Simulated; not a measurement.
An input:

Input:
```yaml
crystal:
  lattice:
    - [2.4262409545, 1.4007908682, 4.7720040538]
    - [-2.4262409545, 1.4007908682, 4.7720040538]
    - [0.0, -2.8015817364, 4.7720040538]
  atoms:
    - { symbol: O, position: [0.0743209863, 0.4256790137, 0.75], spin: 0.0 }
    - { symbol: O, position: [0.75, 0.0743209863, 0.4256790137], spin: 0.0 }
    - { symbol: O, position: [0.4256790137, 0.75, 0.0743209863], spin: 0.0 }
    - { symbol: O, position: [0.9256790137, 0.5743209863, 0.25], spin: 0.0 }
    - { symbol: O, position: [0.25, 0.9256790137, 0.5743209863], spin: 0.0 }
    - { symbol: O, position: [0.5743209863, 0.25, 0.9256790137], spin: 0.0 }
    - { symbol: V, position: [0.8403380423, 0.8403380423, 0.8403380423], spin: 1.13 }
    - { symbol: V, position: [0.6596619577, 0.6596619577, 0.6596619577], spin: 1.13 }
    - { symbol: V, position: [0.1596619577, 0.1596619577, 0.1596619577], spin: 1.13 }
    - { symbol: V, position: [0.3403380423, 0.3403380423, 0.3403380423], spin: 1.13 }
kpoints:
  mp_grid: { grid: [10, 10, 10] }
  band_path:
    path:
      - [[0.0, 0.0, 0.0], [0.5, 0.5, 0.5], [0.7758881345, 0.2241118655, 0.5]]  # Γ-T-H_2
      - [[0.5, -0.2241118655, 0.2241118655], [0.5, 0.0, 0.0], [0.0, 0.0, 0.0], [0.3620559327, -0.3620559327, 0.0]]  # H_0-L-Γ-S_0
      - [[0.6379440673, 0.0, 0.3620559327], [0.5, 0.0, 0.5], [0.0, 0.0, 0.0]]  # S_2-F-Γ
    npoints: 16
basis: { xc_grid: 2 }
hamiltonian:
  xc: pbe
  pseudopotentials: { paw: { folder: ./paw }, kind: paw }
magnetization: { spin_polarized: true }
scf:
  n_extra_bands: 23
  convergence: { dr2_threshold: 0.0000000001 }
  occupations: { method: gaussian, width: 0.05 }
checkpoint: { write: metal.run }
output:
  forces: true
  stress: true
  eigenvalues: true
  cutoff_correction: 700 eV
  dos:
    e_range: [-15.0, 12.0]
    de: 0.05
    nscf_kmesh: { grid: [15, 15, 15] }
    projected: { site_lists: { cell: [O, V] } }
```

How many symmetry operations and irreducible k-points will the run report?

12 operations, 116 of 1000 k-points.

With a cutoff of 420 eV, how many plane waves at Γ?

1899.

It took about 4 core-minutes (a rough figure) on shared server cores.

Space group R-3c (corundum). The PBE relaxation kept the symmetry of its start. Spin order of the final state: ferromagnetic, chosen from 5 collinear starts compared on coarse meshes (ties went to the first, and starts can fall back to one state), not a proven ground state. No Hubbard U is applied. The compound may be a true metal, but semilocal functionals without U, or a wrong spin order, can also close a gap.

Potentials: the earlier of the program's two PAW sets.

The program is a plane-wave DFT code.
